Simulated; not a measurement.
A geometry of BaS2 away from equilibrium: step 2 of the relaxation of a relaxed BaS2 cell with every coordinate shifted by Gaussian noise of σ = 0.1 Å. Computed with PBE (plane waves to 420 eV, PAW, scalar-relativistic). Γ-centred k-mesh 6×6×3 on the run's cell (coarser than for final values), Fermi–Dirac smearing 0.05 eV.

```yaml
crystal:
  lattice:
    - [4.64228, -2.39054, -0.03683]
    - [4.65786, 2.42074, -0.03695]
    - [-4.32694, -0.01406, 8.12509]
  atoms:
    - { symbol: Ba, position: [0.14438, 0.85902, 0.74760] }
    - { symbol: Ba, position: [0.84041, 0.13504, 0.24042] }
    - { symbol: S, position: [0.47344, 0.19489, 0.46969] }
    - { symbol: S, position: [0.51902, 0.79716, 0.51634] }
    - { symbol: S, position: [0.79574, 0.49925, 0.01522] }
    - { symbol: S, position: [0.19275, 0.49092, 0.97386] }
```

### Question
What forces act on the atoms (eV/Å)?

### Answer
```csv
atom,Fx,Fy,Fz
Ba1,-0.03,0.02,-0.24
Ba2,0.07,-0.11,0.23
S3,-0.34,-0.17,0.15
S4,0.29,0.22,-0.10
S5,0.87,-0.32,-0.12
S6,-0.85,0.35,0.09
```

### Question
What is the pressure?

### Answer
-1.0 GPa, compression positive.

The relaxed cell holds bonded S–S pairs (2.13 Å). No spin polarisation in the result.
